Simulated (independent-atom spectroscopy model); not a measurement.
Simulated: specular X-ray reflectivity by Parratt recursion with Névot-Croce roughness and Henke factors; no beam divergence or background; θ is the grazing angle of incidence, not 2θ. Photon energy 8047.8 eV (λ = 1.5406 Å).

**Question.** A film of ZnO lies on MgO (density 3.58 g/cm³, roughness 0.55 nm). What thickness, density and surface roughness give this curve?

```csv
θ (°),log₁₀ R
0.1,-0.01
0.15,-0.01
0.2,-0.02
0.25,-0.03
0.3,-0.27
0.35,-0.67
0.4,-1.19
0.45,-1.78
0.5,-2.12
0.55,-2.13
0.6,-2.16
0.65,-2.30
0.7,-2.56
0.75,-2.89
0.8,-3.17
0.85,-3.22
0.9,-3.17
0.95,-3.18
1,-3.29
1.05,-3.50
1.1,-3.79
1.15,-4.03
1.2,-4.06
1.25,-4.00
1.3,-3.98
1.35,-4.06
1.4,-4.24
1.45,-4.51
1.5,-4.76
1.55,-4.83
1.6,-4.76
1.65,-4.72
1.7,-4.77
1.75,-4.92
1.8,-5.16
1.85,-5.44
1.9,-5.58
1.95,-5.52
2,-5.46
2.05,-5.48
2.1,-5.60
2.15,-5.81
2.2,-6.10
2.25,-6.31
2.3,-6.30
2.35,-6.22
2.4,-6.21
2.45,-6.30
2.5,-6.49
2.55,-6.77
2.6,-7.04
2.65,-7.12
2.7,-7.03
2.75,-6.99
2.8,-7.04
2.85,-7.20
2.9,-7.46
2.95,-7.78
3,-7.96
3.05,-7.90
```

**Answer.** The curve was made with thickness 11.9 nm, density 5.11 g/cm³ and roughness 0.57 nm. In a fit the fringe spacing fixes the thickness, the fringe contrast, and the critical angle where the film's is the higher one, the density, and the decay at high angle the roughness. Three successive clear minima on this grid, from 2.25° to 3°, give λ/(2Δsin θ) ≈ 12 nm without a refraction correction.
